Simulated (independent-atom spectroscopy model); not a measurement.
**X-ray reflectivity of NiO / InP / Pt / MoSe₂ / Si**

Calculated: specular X-ray reflectivity by Parratt recursion with Névot-Croce roughness and Henke factors; no beam divergence or background; θ is the grazing angle of incidence, not 2θ. Photon energy 6930.3 eV; layers from the top.

```
layer  density (g/cm³)  thickness (nm)  roughness of its top (nm)
  NiO             6.37            16.2                       0.65
  InP             4.46            2.81                       0.42
   Pt             21.3            16.1                       0.45
MoSe₂             6.47            14.4                       0.33
   Si             2.33       substrate                       0.66
```

| θ (°) | log₁₀ R |
| --- | --- |
| 0.07 | 0.00 |
| 0.09 | 0.00 |
| 0.11 | -0.01 |
| 0.13 | -0.01 |
| 0.15 | -0.01 |
| 0.17 | -0.01 |
| 0.19 | -0.01 |
| 0.21 | -0.01 |
| 0.23 | -0.01 |
| 0.25 | -0.01 |
| 0.27 | -0.02 |
| 0.29 | -0.02 |
| 0.31 | -0.02 |
| 0.33 | -0.03 |
| 0.35 | -0.03 |
| 0.37 | -0.04 |
| 0.39 | -0.05 |
| 0.41 | -0.08 |
| 0.43 | -0.17 |
| 0.45 | -0.49 |
| 0.47 | -0.64 |
| 0.49 | -0.30 |
| 0.51 | -0.22 |
| 0.53 | -0.22 |
| 0.55 | -0.28 |
| 0.57 | -0.37 |
| 0.59 | -0.48 |
| 0.61 | -0.51 |
| 0.63 | -0.46 |
| 0.65 | -0.42 |
| 0.67 | -0.43 |
| 0.69 | -0.51 |
| 0.71 | -0.67 |
| 0.73 | -0.94 |
| 0.75 | -1.23 |
| 0.77 | -1.37 |
| 0.79 | -1.35 |
| 0.81 | -1.26 |
| 0.83 | -1.17 |
| 0.85 | -1.16 |
| 0.87 | -1.24 |
| 0.89 | -1.40 |
| 0.91 | -1.59 |
| 0.93 | -1.71 |
| 0.95 | -1.75 |
| 0.97 | -1.77 |
| 0.99 | -1.81 |
| 1.01 | -1.86 |
| 1.03 | -1.88 |
| 1.05 | -1.84 |
| 1.07 | -1.78 |
| 1.09 | -1.77 |
| 1.11 | -1.85 |
| 1.13 | -2.05 |
| 1.15 | -2.34 |
| 1.17 | -2.50 |
| 1.19 | -2.36 |
| 1.21 | -2.23 |
| 1.23 | -2.20 |
| 1.25 | -2.26 |

The reflectivity stays below one half from 0.57° on. Away from its ends the grid shows 5 minima deeper than 0.02 in log₁₀ R, and log₁₀ R is -2.3 at 1.25°.
